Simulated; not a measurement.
Formation energies at 0 K from r²SCAN (plane waves, PAW), against the elements in the same set-up, with no fitted corrections:

```json
[
 {"phase": "FeSi2, P4/mmm (Fe on 1c, Si on 2g)", "ΔH_f (eV/atom)": "-0.213"},
 {"phase": "Fe3Si, Fm-3m (Fe on 8c, Fe on 4b, Si on 4a)", "ΔH_f (eV/atom)": "-0.201"},
 {"phase": "Fe2Si, P-3m1 (Fe on 2d, Fe on 1b, Fe on 1a, Si on 2d)", "ΔH_f (eV/atom)": "-0.194"},
 {"phase": "FeSi, P2_13 (Fe on 4a, Si on 4a)", "ΔH_f (eV/atom)": "-0.275"},
 {"phase": "Fe11Si5, Pm-3m (Pearson symbol cP16)", "ΔH_f (eV/atom)": "-0.167"}
]
```

### Question
Is Fe11Si5, Pm-3m (Pearson symbol cP16) stable against these phases and the elements?

### Answer
The lowest competing mixture is 0.75 Fe3Si + 0.25 FeSi (fractions of atoms) at -0.220 eV/atom, so it lies 53 meV/atom above it and would decompose. The full set behind this holds at least three quarters of the ordered compounds of these elements in the selection from the Crystallography Open Database that was checked; others could change the result.

Spin orders computed, not proven ground states: Fe11Si5, Pm-3m (Pearson symbol cP16) ferromagnetic; FeSi2, P4/mmm (Fe on 1c, Si on 2g) ferromagnetic; Fe3Si, Fm-3m (Fe on 8c, Fe on 4b, Si on 4a) ferromagnetic; Fe2Si, P-3m1 (Fe on 2d, Fe on 1b, Fe on 1a, Si on 2d) ferrimagnetic; FeSi, P2_13 (Fe on 4a, Si on 4a) ferromagnetic (about 1.2 μB per Fe, whereas real FeSi is a nonmagnetic narrow-gap semiconductor at low temperature; a lower state of FeSi would put Fe11Si5 still further above the mixture). Standing as an ambient phase not checked: Fe11Si5, Pm-3m (Pearson symbol cP16); FeSi2, P4/mmm (Fe on 1c, Si on 2g); Fe3Si, Fm-3m (Fe on 8c, Fe on 4b, Si on 4a); Fe2Si, P-3m1 (Fe on 2d, Fe on 1b, Fe on 1a, Si on 2d). All cells were relaxed under the symmetry of their starts (and spin orders); stability against distortions was not tested throughout.

Potentials: the later of the program's two PAW sets.

Formation energies count from the lowest solids of the elements computed at the same level, not from gases.
